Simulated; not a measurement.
## AcSe3

Level of theory: DFT, LDA, scalar-relativistic, no spin polarisation; plane waves to 600 eV with PAW datasets, Γ-centred 10×10×10 mesh, 0.05 eV Gaussian smearing. The datasets are the program's generated set soft_2.

```
Ac Se
1.0
    -2.13974    2.13974    5.30249
     2.13974   -2.13974    5.30249
     2.13974    2.13974   -5.30249
Ac Se
1 3
Direct
  0.00000 0.00000 0.00000
  0.75000 0.25000 0.50000
  0.25000 0.75000 0.50000
  0.50000 0.50000 0.00000
```

The chain of runs began from a structure of the Materials Project database, expanded in volume; all values here are this work's own. Such entries can be computed or ordered models and not known phases.

At this volume the pressure is -1.6 GPa, so the search was stopped short, and this level's equilibrium lies at a smaller volume.

Path: Γ–X–P–N–Γ–M–S | S0–Γ | X–R | G–M, with Γ = (0.000, 0.000, 0.000), X = (0.000, 0.000, 0.500), P = (0.250, 0.250, 0.250), N = (0.000, 0.500, 0.000), M = (0.500, 0.500, -0.500), S = (0.291, 0.709, -0.291), S0 = (-0.291, 0.291, 0.291), R = (-0.081, 0.081, 0.500), G = (0.500, 0.500, -0.081) in reciprocal vectors of the calculation's cell.

Q: Is it a metal or an insulator, and if it has a gap, where are the band edges on this path?

A: A metal: bands cross the Fermi level.

Bands as a text map, energy in eV from the Fermi level (dashes), each leg drawn with the same width:
```
  3.71 | *  ***  ** *    *    *   *      **  **   **** * *     ******   ***  
  3.43 |   **  **  *               *    *****    ***     *  ***      *   * **
  3.14 |**** *    *                *******   * **     *   **       **  *  *  
  2.86 |* *   ****             *  * ***  ******        ************        **
  2.57 |                        **    *          *                           
  2.29 |                                                                *    
  2.00 |     ***********               *        *           **********       
  1.71 |   **                                                   ***   *      
  1.43 |***   *         *           *   *      *           *       **  ***   
  1.14 |                           * ****     *           *              *   
  0.86 |                 *        *      *****           *           *    ***
  0.57 | **                  *****        * **         ***                   
  0.29 |*  * *            ***    *****     *  *      **   **               **
  0.00 |----*-------------------------*-------**----*---*-------------*---*--
 -0.29 |    ******        *     **             *****   *    *****            
 -0.57 |  ** *    **     * *    *      *               *         ****        
 -0.86 |    *       **  *  *   *        *       *     *              *   *   
 -1.14 |  *   ****  ****    *  *         *       *   *      *********  *     
 -1.43 | *     **********   * * **      **********  ** **   ************* ***
 -1.71 |*               ***  ***  ****** * ****  **** *  ***         ********
 -2.00 |   *  *          * ****    *    *     *******    *              **   
 -2.29 | * *              *  **   *   **      *      *                  *    
 -2.57 |**   *             ** *  * ***         *    *** * **           **    
 -2.86 |  ********        **   ** *             * **   * *  **        *  *   
 -3.14 |  *    ***********   *   *             ***    * *   **********       
 -3.43 |   ****         *   ******          ***     ** **            * * **  
 -3.71 | ****              *   ****      *** ********   **            ***  **
 -4.00 |**               ***      ************         * ***               **
        Γ      X      P      N      Γ      M      SS       ΓX      RG       M
```

With 69 valence electrons in the calculation's cell and no magnetic order, the bands, two electrons each, can't all be full or empty: band theory demands a metal. A formal count (Ac³⁺, Se²⁻) falls 3 electrons a formula unit short of closing the anions' shells, so the anion bands keep holes, which fits the metal found.

No spin–orbit coupling, a notable omission for heavy elements. Spin polarisation wasn't tried.

Cost: the LDA single point behind this (4 atoms in its input) took 92 s of wall time on 4 threads of Arm Neoverse N1, with a peak memory of 1.7 GiB. The command was `dft run input.yaml --threads 4 --pin off --max-ram 4096MiB --backend cpu --events-out ev --progress --plain --runs-dir out`. The host was shared, and the program was a development build.
